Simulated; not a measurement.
## PaBi in the zincblende structure

Computed with an electronic-structure code (plane waves, PAW, 420 eV cutoff): PBEsol, scalar-relativistic, collinear spin, Γ-centred 8×8×8 mesh, 0.05 eV Gaussian smearing; PAW files: the program's generated set soft_2.

```cif
data_structure
_symmetry_space_group_name_H-M 'P 1'
_symmetry_Int_Tables_number 1
_cell_length_a 4.9907
_cell_length_b 4.9907
_cell_length_c 4.9907
_cell_angle_alpha 60.000
_cell_angle_beta 60.000
_cell_angle_gamma 60.000
_cell_volume 87.90
loop_
_atom_site_label
_atom_site_type_symbol
_atom_site_fract_x
_atom_site_fract_y
_atom_site_fract_z
_atom_site_occupancy
Pa1 Pa 0.00000 0.00000 0.00000 1
Bi1 Bi 0.25000 0.25000 0.25000 1
```

This is a trial structure: such lanthanide and actinide compounds mostly take the rock-salt structure.

Magnetic state: ferromagnetic, site spin moments Pa 1.40 μB.

The cell is relaxed to zero pressure at this level.

Path: Γ–X–U | K–Γ–L–W–X, with Γ = (0.000, 0.000, 0.000), X = (-0.500, -0.500, 0.000), U = (-0.375, -0.375, 0.250), K = (-0.375, 0.000, 0.375), L = (0.000, 0.000, 0.500), W = (-0.500, -0.250, 0.250) in reciprocal vectors of the calculation's cell.

Task: Is it a metal or an insulator, and if it has a gap, where are the band edges on this path?

Result: A metal: bands cross the Fermi level.

Levels between -4 and 4 eV from the Fermi level at the path's named points:
| point | spin | below E_F (eV) | above E_F (eV) |
| --- | --- | --- | --- |
| Γ | up | -2.74 -2.74 -2.74 -1.10 | 0.04 0.04 0.04 0.35 0.35 0.35 0.91 0.91 1.33 |
| Γ | down | -2.48 -2.48 -2.48 -0.10 | 0.81 0.81 0.81 0.89 0.89 0.89 1.32 1.32 2.32 |
| X | up | -3.87 -1.57 -1.57 -0.61 -0.16 | 0.09 0.09 0.15 0.23 0.55 0.55 1.06 1.57 2.18 2.18 |
| X | down | -3.64 -1.38 -1.38 | 0.26 0.68 0.80 0.80 0.85 0.98 1.12 1.12 1.75 1.99 2.83 2.83 |
| U and K | up | -3.46 -2.19 -1.83 -0.61 -0.07 | 0.04 0.10 0.14 0.18 0.50 0.51 1.16 1.48 2.62 3.01 |
| U and K | down | -3.22 -1.98 -1.63 | 0.22 0.65 0.74 0.83 0.89 0.94 1.07 1.34 1.70 2.01 3.25 3.54 |
| L | up | -3.23 -2.35 -2.35 -0.35 -0.10 | 0.08 0.08 0.18 0.18 0.36 1.12 1.33 1.33 3.02 3.62 3.62 |
| L | down | -2.93 -2.13 -2.13 | 0.53 0.64 0.64 0.90 0.90 0.91 0.91 1.82 1.82 1.94 3.56 |
| W | up | -3.15 -2.76 -1.53 -0.66 -0.05 | 0.01 0.12 0.14 0.17 0.46 0.60 1.05 1.44 2.30 3.52 |
| W | down | -2.91 -2.56 -1.35 | 0.20 0.66 0.69 0.85 0.89 0.93 1.14 1.29 1.67 1.92 2.99 |

Spin–orbit coupling, which matters for such heavy elements, is left out. The run wasn't fully tested for a lower electronic state. Site moments are of spin, integrated over atomic spheres. Only parallel moments were tried, so the real magnetic order may be another.

The run behind this (2 atoms in its input, 2 SCF iterations) took 20 s of wall time on 4 threads (processor not recorded). The program was a development build.
